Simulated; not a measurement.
An input:

Input:
```yaml
crystal:
  lattice:
    - [4.8008233562, 0.0, 0.0]
    - [0.0, 4.8008233562, 0.0]
    - [0.0, 0.0, 3.1751966421]
  atoms:
    - { symbol: Zn, position: [0.5, 0.5, 0.5] }
    - { symbol: Zn, position: [0.0, 0.0, 0.0] }
    - { symbol: F, position: [0.6956305184, 0.6956305184, 0.0] }
    - { symbol: F, position: [0.3043694816, 0.3043694816, 0.0] }
    - { symbol: F, position: [0.8043694816, 0.1956305184, 0.5] }
    - { symbol: F, position: [0.1956305184, 0.8043694816, 0.5] }
kpoints:
  mp_grid: { grid: [6, 6, 9] }
  band_path:
    path:
      - [[0.0, 0.0, 0.0], [0.0, 0.5, 0.0], [0.5, 0.5, 0.0], [0.0, 0.0, 0.0], [0.0, 0.0, 0.5], [0.0, 0.5, 0.5], [0.5, 0.5, 0.5], [0.0, 0.0, 0.5]]  # Γ-X-M-Γ-Z-R-A-Z
      - [[0.0, 0.5, 0.0], [0.0, 0.5, 0.5]]  # X-R
      - [[0.5, 0.5, 0.0], [0.5, 0.5, 0.5]]  # M-A
      - [VBM, CBM]
    npoints: 12
basis: { xc_grid: 2 }
hamiltonian:
  xc: pbe
  pseudopotentials: { kind: paw }
scf:
  n_extra_bands: 12
  convergence: { dr2_threshold: 0.0000000001 }
  occupations: { method: fixed }
checkpoint: { write: static.run }
output:
  forces: true
  stress: true
  eigenvalues: true
  cutoff_correction: 700 eV
  dos:
    e_range: [-15.0, 12.0]
    de: 0.05
    nscf_kmesh: { grid: [9, 9, 13] }
    projected: { site_lists: { cell: [F, Zn] } }
```

How many symmetry operations and irreducible k-points will the run report?

16 operations, 50 of 324 k-points.

With a cutoff of 420 eV, how many plane waves at Γ?

1431.

It took very roughly 40 core-seconds on shared server cores.

Space group P4_2/mnm (rutile). Symmetry was held in the PBE relaxation.

Potentials: the later of the program's two PAW sets.

The program is a plane-wave DFT code.
